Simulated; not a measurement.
RuC in space group P-6m2 (No. 187; Ru on 1a, C on 1f), PBEsol (plane waves, PAW), all energies at zero smearing, with the estimated change up to a 700 eV cutoff added, with one set of potentials and settings (totals compare only within such a set). Cell of 2 atoms (1 Ru, 1 C): -6062.137 eV.

```tsv
element	reference phase	E (eV/atom)
Ru	P6_3/mmc, 2 atoms in the cell	-5816.5470
C	P6_3/mmc, 4 atoms in the cell	-246.6953
```

Formation energy per atom, worked out: (-6062.137 − 1×(-5816.5470) − 1×(-246.6953))/2 = 0.553 eV/atom (53 kJ per mol of atoms), at 0 K, without zero-point energy or fitted corrections.

The cell is a constructed one: a structure type filled with these elements; neither database checked (COD, Materials Project) lists it. Whether it is the stable phase at ambient conditions was not checked. Symmetry was held in the PBEsol relaxation; of distortions, only those at the zone centre were tested. No spin polarisation was allowed. The references are the lowest solids computed at this level, not always the standard phases.

Potentials: the earlier of the program's two PAW sets. The files were generated under PBE; for other functionals the program regenerates the frozen cores, and for LDA and PBEsol the local potential too.
